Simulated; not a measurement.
The relaxed structure here is a generated cell of Ni: the first start was made by a random draw of sites in a space group, and the end was not matched to a known phase here, so it may be hypothetical. Known forms of Ni include space group No. 225.

A relaxed structure of Ni. The numbers are results of r2SCAN (plane waves to 500 eV, PAW, scalar-relativistic), not measurements.

```xyz
1
Lattice="-1.3831 1.3831 1.3831 1.3831 -1.3831 1.3831 1.3831 1.3831 -1.3831" Properties=species:S:1:pos:R:3 pbc="T T T"
Ni     0.0000     0.0000     0.0000
```

Problem. Find the space group and the Wyckoff positions (tolerance 0.01 Å).

Solution. Space group Im-3m (No. 229); a = b = c = 2.7663 Å, α = β = γ = 90.00°

```tsv
atom	site	symmetry	x	y	z
Ni	2a	m-3m	0.0000	0.0000	0.0000
```

This is the bcc (W type).

Problem. Give the shortest distances between elements (the closest pairs, up to four, under 3.6 Å).

Solution. Ni–Ni 2.40 Å.

```yaml
volume_per_atom: 10.58 Å³
band_gap: no gap (metallic)
Density of states at the Fermi level: about 1.0 states/eV/atom (0.05 eV Fermi–Dirac broadening, 23×23×23 k-mesh)
magnetic_moment: net 0.62 μB/atom, ferromagnetic
```

Spin state reached: ferromagnetic (net 0.62 μB/atom), from parallel starting moments; other spin orders were not run from this start. r2SCAN tends to overstate moments in metals.

The run could not lose the symmetry of its start: the end is stationary, and may be a saddle point rather than a minimum.
